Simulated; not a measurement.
Relaxed-ion elastic tensor of InP in space group P6_3mc (No. 186; In on 2b, P on 2b, In on 2a, P on 2a) in GPa (Voigt order), PBEsol in a plane-wave PAW code; density 4.77 g/cm³, 25.38 Å³ per atom.

```csv
,1,2,3,4,5,6
1,113,49.0,37.3,0.0,0.0,0.0
2,49.0,113,37.3,0.0,0.0,0.0
3,37.3,37.3,127,0.0,0.0,0.0
4,0.0,0.0,0.0,27.2,0.0,0.0
5,0.0,0.0,0.0,0.0,27.2,0.0
6,0.0,0.0,0.0,0.0,0.0,32.0
```

Q: Is the crystal mechanically stable?

A: Yes: the smallest eigenvalue of C is 27.2 GPa.

Q: Work out the Voigt, Reuss and Hill averages.

A: K_V = 66.7, K_R = 66.7, K_H = 66.7; G_V = 32.6, G_R = 31.6, G_H = 32.1 GPa.

Q: Give Young's modulus, Poisson's ratio, Pugh's ratio and the universal anisotropy index.

A: E = 9KG/(3K + G) = 82.9 GPa; ν = 0.29; K/G = 2.08 (ductile by the Pugh limit of 1.75); A_U = 5G_V/G_R + K_V/K_R − 6 = 0.16.

Q: Estimate the sound speeds and the Debye temperature.

A: v_l = √((K + 4G/3)/ρ) = 4790 m/s, v_t = √(G/ρ) = 2590 m/s, mean 2890 m/s; Θ = (h/k)(3n/4πV)^(1/3) v_m = 293 K.

Q: Solve the Christoffel equation for the three sound speeds along x, y, z.

A: Eigenvalues of C_ijkl n_j n_l equal ρv² (piezoelectric stiffening left out). In km/s, slowest first: x 2.39, 2.59, 4.87; y 2.39, 2.59, 4.87; z 2.39, 2.39, 5.16.

Q: How much does each axis shrink under pressure?

A: Linear compressibilities β_i = Σ_j S_ij (j = 1 to 3): x 5.0, y 5.0, z 4.9 per TPa.

The start of the workflow was typed in or built on a structure type; the Crystallography Open Database copy checked does not list it. It is not the phase usual at ambient conditions (space group No. 216). The cell was relaxed with PBEsol under the symmetry of its start; its stability against distortions is not shown here.

Potentials: the earlier of the program's two PAW sets. The files were generated under PBE; for other functionals the program regenerates the frozen cores, and for LDA and PBEsol the local potential too.
